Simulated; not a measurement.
**Tl₂PdC₄N₄ — ¹⁰⁵Pd nuclear quadrupole resonance**

Cell: a refined structure from the COD whose atoms were relaxed with PBE, the cell held.

Space group P2_1/c (No. 14); a = 6.2770, b = 7.4370, c = 10.0447 Å, β = 112.53°.

```
site  Wyckoff  site symmetry       x       y       z
  Tl       4e              1  0.3113  0.8516  0.0823
  Pd       2c             -1  0.0000  0.5000  0.0000
  C7       4e              1  0.2691  0.3347  0.0628
 C11       4e              1  0.9934  0.4983  0.8002
 N15       4e              1  0.4265  0.2358  0.1021
 N19       4e              1  0.9892  0.4976  0.6828
```

One atom of each set is listed.

The numbers come from a DFT calculation (r2SCAN, plane waves and PAW, scalar-relativistic, 500 eV cutoff, Γ-centred 6×5×4 k-points, Fermi–Dirac smearing 0.05 eV).

¹⁰⁵Pd: I = 5/2, Q = 660.0 mb (year-2017 value). Static lattice, zero field.

Problem. Predict the zero-field ¹⁰⁵Pd lines of each site.

Solution. For I = 5/2 and η = 0 the lines are 3|C_Q|/20 and twice that; η pulls their ratio below 2.

```
site  atoms  V_zz (10²¹ V/m²)  C_Q (MHz)     η  line frequencies (MHz)
  Pd      2             14.32        229  0.01              34.3, 68.6
```

The largest force is 0.8 eV/Å, so the atoms aren't at the calculated equilibrium and relaxing them would move these values. Without spin–orbit coupling (the program notes it for Pd) the gradients can shift by some per cent, and by up to a factor of two, as the program warns. With these PAW files V_zz is typically within 2 to 3 % of all-electron values, but misses above 10 % occur on Pd. The database entry as given showed forces above 3 eV/Å or a pressure above 30 GPa, though relaxing it moves no atom far.

The run took 8.2 min of wall time (16 min of CPU time) and 2.7 GiB at its peak, on 2 threads of Arm Neoverse N1 (aarch64; 36 cores open to the job, memory cap 5.0 GiB, no GPU), a shared host with a load of 0.9 a core.
